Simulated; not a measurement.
**I: what changed settings do**

All trials start from this input:

```yaml
crystal:
  lattice:
    - [0.0, 2.3656004428, 3.9098401324]
    - [2.1922454667, 0.0, 3.9098401324]
    - [2.1922454667, 2.3656004428, 0.0]
  atoms:
    - { symbol: I, position: [0.0, 0.0, 0.0] }
basis:
  ecutwfc: 420
kpoints:
  mp_grid: { grid: [6, 6, 6] }
hamiltonian:
  xc: pbe
scf:
  occupations: { method: gaussian, width: 0.1 }
output:
  forces: true
  stress: true
  eigenvalues: true
```

Command:

```bash
dft run input.yaml --threads 1 --pin off --max-ram 1331MiB --backend cpu --events-out ev --progress --plain --runs-dir out
```

The run converges in 6 SCF iterations on 46 irreducible k-points: pressure 0.62 GPa, no gap.

The inputs are trials, many of them unsound on purpose. Their numbers show the effect of the settings and aren't properties of the material. Each trial's input is given as a difference from the reference's; energies are extrapolated to zero smearing where there is one, and pressure is positive in compression. Charged cells sit in a uniform background, and their pressures hang on that convention.

Question: Trial 1:

```diff
 basis:
-  ecutwfc: 420
+  ecutwfc: 310
 kpoints:
-  mp_grid: { grid: [6, 6, 6] }
+  mp_grid: { grid: [2, 2, 2] }
 hamiltonian:
-  xc: pbe
+  xc: r2scan
+  dispersion: d3bj
+  pseudopotentials: { kind: nc }
 scf:
-  occupations: { method: gaussian, width: 0.1 }
+  occupations: { method: gaussian, width: 0.016 }
+  lower_state_search: standard
```

What happens?

Answer: The run converges in 7 SCF iterations on 5 irreducible k-points: pressure -1.33 GPa (unreliable at so low a cutoff), no gap. 

Question: Trial 2:

```diff
 hamiltonian:
-  xc: pbe
+  xc: lda
```

What does the program give?

Answer: The run converges in 6 SCF iterations on 46 irreducible k-points: pressure -2.16 GPa, no gap.

Question: Trial 3:

```diff
 basis:
-  ecutwfc: 420
+  ecutwfc: 500
 hamiltonian:
-  xc: pbe
+  xc: r2scan
 scf:
+  max_iter: 80
+  convergence: { dr2_threshold: "1e-5 eV" }
```

What happens?

Answer: The run converges in 6 SCF iterations on 46 irreducible k-points: pressure 0.20 GPa, no gap. It warns that the SCF threshold is loose for the forces; that the SCF threshold is loose for the stress.

Question: Trial 4:

```diff
+total_charge: -2
 basis:
-  ecutwfc: 420
+  ecutwfc: 440
 kpoints:
-  mp_grid: { grid: [6, 6, 6] }
+  mp_grid: { grid: [2, 2, 2] }
 hamiltonian:
-  xc: pbe
+  xc: pw92
+  dispersion: d2
 scf:
+  mixing: { preconditioner: local_kerker, q_tf: 0.88 }
+  max_iter: 40
```

What happens?

Answer: The program refuses the input:

```text
Error: YAML parse error: error: line 15 column 15: hamiltonian.dispersion: `d2` is not `none`, `rvv10`, `d3bj`, `d3bjatm`, `d4` or a map `{method: …, s8: …, a1: …, a2_bohr: …}` (numbers without units, a2 in bohr) or `{method: …, functional: …}`
```

Next try, with these keys changed back:

```diff
 hamiltonian:
-  dispersion: d2
```

The run converges in 11 SCF iterations on 5 irreducible k-points: pressure 25.57 GPa (with the neutralising background of the charged cell), no gap.

Question: Trial 5:

```diff
 basis:
-  ecutwfc: 420
+  ecutwfc: 440
 scf:
-  occupations: { method: gaussian, width: 0.1 }
+  occupations: { method: fermi_dirac, width: 0.002 }
+  n_extra_bands: 5
+  max_iter: 30
+  convergence: { dr2_threshold: "1e-8 eV" }
```

How does this run end?

Answer: The run converges in 7 SCF iterations on 46 irreducible k-points: energy 0.28 meV per atom above the reference, pressure 0.60 GPa, no gap. It warns that the SCF threshold is loose for the stress.

Question: Trial 6 (volume scaled):

```diff
 crystal:
   lattice:
-    - [0.0, 2.3656004428, 3.9098401324]
-    - [2.1922454667, 0.0, 3.9098401324]
-    - [2.1922454667, 2.3656004428, 0.0]
+    - [0.0, 2.1416213838, 3.5396498425]
+    - [1.9846799506, 0.0, 3.5396498425]
+    - [1.9846799506, 2.1416213838, 0.0]
 basis:
-  ecutwfc: 420
+  ecutrho_ratio: 3
 scf:
-  occupations: { method: gaussian, width: 0.1 }
+  occupations: { method: methfessel_paxton, width: 0.27 }
```

What does the program give?

Answer: The run converges in 6 SCF iterations on 46 irreducible k-points: energy 441 meV per atom above the reference, pressure 17.14 GPa, no gap. It warns that the density cutoff lies under the recommended one.

Question: Trial 7:

```diff
 hamiltonian:
-  xc: pbe
+  xc: pbesol
+  dispersion: d3bj
```

What does the program give?

Answer: The run converges in 6 SCF iterations on 46 irreducible k-points: pressure -2.45 GPa, no gap.

Question: Trial 8:

```diff
 basis:
+  ecutrho_ratio: 6
 kpoints:
-  mp_grid: { grid: [6, 6, 6] }
+  mp_grid: { grid: [2, 2, 2] }
```

What happens?

Answer: The run converges in 6 SCF iterations on 5 irreducible k-points: energy 708 meV per atom above the reference, pressure 7.95 GPa, no gap.

Question: Trial 9 (strained):

```diff
 crystal:
   lattice:
-    - [0.0, 2.3656004428, 3.9098401324]
-    - [2.1922454667, 0.0, 3.9098401324]
-    - [2.1922454667, 2.3656004428, 0.0]
+    - [-0.1727036206, 2.6427315899, 3.7943290848]
+    - [1.8646903976, 0.1128576719, 3.6292111091]
+    - [2.2047106271, 2.6849292988, -0.1223660385]
 kpoints:
-  mp_grid: { grid: [6, 6, 6] }
+  mp_grid: { grid: [4, 4, 4], shift: [0.5, 0.5, 0] }
```

What happens?

Answer: The run converges in 6 SCF iterations on 32 irreducible k-points: energy 247 meV per atom below the reference, pressure -2.64 GPa, no gap.

Question: Trial 10:

```diff
 crystal:
   lattice:
-    - [0.0, 2.3656004428, 3.9098401324]
-    - [2.1922454667, 0.0, 3.9098401324]
-    - [2.1922454667, 2.3656004428, 0.0]
+    - [0.0, 2.6958473558, 4.4556688406]
+    - [2.4982913588, 0.0, 4.4556688406]
+    - [2.4982913588, 2.6958473558, 0.0]
 basis:
+  precision: mixed
 scf:
+  max_iter: 63
```

What happens?

Answer: The program refuses the input:

```text
Error: YAML parse error: error: line 10 column 14: unknown variant `mixed`, expected one of auto, f64
```

Next try, with these keys changed back:

```diff
 basis:
-  precision: mixed
```

The run converges in 6 SCF iterations on 46 irreducible k-points: energy 265 meV per atom above the reference, pressure -3.00 GPa, no gap.

Question: Trial 11:

```diff
 kpoints:
-  mp_grid: { grid: [6, 6, 6] }
+  mp_grid: { grid: [1, 2, 2] }
+magnetization:
+  spin_polarized: true
+  initial_magnetization: 5.0
```

What happens?

Answer: The run converges in 29 SCF iterations on 3 irreducible k-points: energy 1.22 eV per atom above the reference, pressure 11.58 GPa, no gap, cell moment 0.00 μB. It warns that the count of filled bands differs between k-points; that the starting moments were lost; that the mesh lowers the symmetry.

Question: Trial 12:

```diff
 crystal:
   atoms:
-    - { symbol: I, position: [0.0, 0.0, 0.0] }
+    - { symbol: I, position: [0.0, 0.0, 0.0], spin: 4.0 }
 basis:
-  ecutwfc: 420
+  ecutwfc: "8 Ha"
+  ecutrho_ratio: 3
 kpoints:
-  mp_grid: { grid: [6, 6, 6] }
+  mp_grid: { grid: [1, 1, 1], shift: [0.25, 0.25, 0.25] }
 hamiltonian:
-  xc: pbe
+  xc: revpbe
 scf:
-  occupations: { method: gaussian, width: 0.1 }
+  occupations: { method: gaussian, width: 0.24 }
+  lower_state_search: "off"
+  mixing: { algorithm: msr1, beta: 0.18, ndim: 1 }
+  initial_density: { chi_scale: 0, normalization: atom }
+  max_iter: 61
 output:
+  populations: true
+magnetization:
+  spin_polarized: true
```

What happens?

Answer: The run converges in 51 SCF iterations on 1 irreducible k-point: pressure 17.58 GPa (unreliable at so low a cutoff), gap on the sampled k-points 1.68 eV (the reference is a metal, so it comes from the sampling or the changed settings), cell moment 1.00 μB. It warns that the cutoff lies under the recommended one, 420 eV for these potentials; that the state wasn't tested for a lower one.

Wall-clock times, where recorded: LDA single point (2 runs), 1.6 to 2.6 s each; revPBE single point, 2.3 s; r2SCAN+D3(BJ) single point, 2.9 s; PBE single point (7 runs), 1.5 to 4.4 s each; PBEsol+D3(BJ) single point, 3.6 s; r2SCAN single point, 8.9 s. They ran on one thread (processor not recorded). The times give a sense of scale, and aren't a controlled comparison. The program was a development build.
